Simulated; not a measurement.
ReC:
```yaml
crystal:
  lattice:
    - [0.00000, 2.17331, 2.17331]
    - [2.17331, 0.00000, 2.17331]
    - [2.17331, 2.17331, 0.00000]
  atoms:
    - { symbol: C, position: [0.00000, 0.00000, 0.00000] }
    - { symbol: Re, position: [0.50000, 0.50000, 0.50000] }
```

Relaxed with PBE. Special points in fractions of this cell's reciprocal vectors: Γ (0.000, 0.000, 0.000); X (0.500, 0.000, 0.500); U (0.625, 0.250, 0.625); K (0.375, 0.375, 0.750); L (0.500, 0.500, 0.500); W (0.500, 0.250, 0.750).

**Question.** List the band energies nearest the Fermi level at these points for PBE in a plane-wave PAW code.

**Answer.** In eV from the Fermi level; about four levels below and three above (degenerate sets whole), none deeper than 8.9 eV; … stands for higher levels left out; points with the same levels are listed once.

```tsv
k	below	above
Γ	-3.41 -3.41 -3.41 -1.84 -1.84 -1.09 -1.09 -1.09	…
X	-5.92 -2.66 -2.66 -0.19	1.14 1.14 …
U	-7.30 -6.27 -5.25 -2.13	0.41 1.63 3.90
L	-6.98 -6.98	0.05 0.05 1.50
W	-6.42 -6.42 -0.05 -0.05	1.15 2.57 …
```

Space group Fm-3m (rock salt). The start of the workflow was typed in or built on a structure type; neither database checked (COD, Materials Project) lists it. Its standing as an ambient phase is unchecked. The PBE relaxation kept the symmetry of its start; whether a distortion lowers the energy is not shown. No spin polarisation was allowed. Its formation energy is positive at this level, so the cell may be metastable or incomplete. Scalar-relativistic: spin–orbit coupling is off unless named, which matters more the heavier the elements.

Potentials: the later of the program's two PAW sets.
